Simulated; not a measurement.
Ru:
```
CELL_PARAMETERS angstrom
      3.91705     0.00000     0.00000
     -1.95853     3.39227     0.00000
      0.00000     0.00000    26.00000
ATOMIC_POSITIONS crystal
  Ru 0.33333 0.66667 0.50000
  Ru 0.66667 0.33333 0.50000
```
The layer is periodic in x and y and isolated along z.

Relaxed with r²SCAN+D4.

Tabulate the total density of states from plane-wave PAW r²SCAN+D4.

States/eV per cell of 2 atoms, means over 0.25 eV bins, energy of the bin centre from the Fermi level.

```csv
E (eV),total
-5.80,0.00
-5.55,1.00
-5.30,1.22
-5.05,1.60
-4.80,1.18
-4.55,1.30
-4.30,1.70
-4.05,1.20
-3.80,3.72
-3.55,5.93
-3.30,5.81
-3.05,5.17
-2.80,5.82
-2.55,2.28
-2.30,1.23
-2.05,1.27
-1.80,1.09
-1.55,1.05
-1.30,1.50
-1.05,2.13
-0.80,3.21
-0.55,6.14
-0.30,5.95
-0.05,3.21
0.20,1.53
0.45,1.62
0.70,1.93
0.95,4.70
1.20,2.46
1.45,3.34
1.70,3.69
1.95,2.17
2.20,1.09
2.45,0.84
2.70,0.74
2.95,0.32
3.20,0.35
3.45,0.42
3.70,0.47
3.95,0.67
4.20,1.90
4.45,1.34
4.70,1.19
```

Space group P6/mmm (flat honeycomb-type). The layer was typed in or built on a layer type; whether it exists free-standing was not checked. It is flat by the symmetry kept. Symmetry was held in the r²SCAN+D4 relaxation; whether a distortion lowers the energy is not shown. The workflow began spin-polarised and lost its moments. The pairwise dispersion correction was not fitted to metals. Spin–orbit coupling is left out wherever it is not named.

Potentials: the later of the program's two PAW sets.
